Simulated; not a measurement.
Task: GeRh$_{2}$ in space group Pnma (No. 62; Ge on 4c, Rh on 4c, Rh on 4c) is relaxed with r²SCAN in a plane-wave PAW code. What lattice parameters of the conventional cell result?

Result: a = 5.496 Å, b = 4.006 Å, c = 7.579 Å.

Task: Give the free coordinates with the occupied sites.

Result: In one choice of origin and axes:

| atom | site | symmetry | x | y | z |
|---|---|---|---|---|---|
| Ge | 4c | .m. | 0.2148 | 0.2500 | 0.8950 |
| Rh | 4c | .m. | 0.0305 | 0.2500 | 0.2034 |
| Rh | 4c | .m. | 0.1614 | 0.2500 | 0.5695 |

Task: Is it a metal or does it have a gap at this level?

Result: No gap at this level.

The workflow started from a Materials Project entry (that database holds measured and hypothetical structures alike); the Crystallography Open Database files this formula in space group No. 62, but the cells were not matched. Its standing as an ambient phase is unchecked. The cell was relaxed with r²SCAN under the symmetry of its start; its stability against distortions is not shown here. The run is not spin-polarised. Scalar-relativistic: spin–orbit coupling is off unless named, which matters more the heavier the elements.

Potentials: the later of the program's two PAW sets.
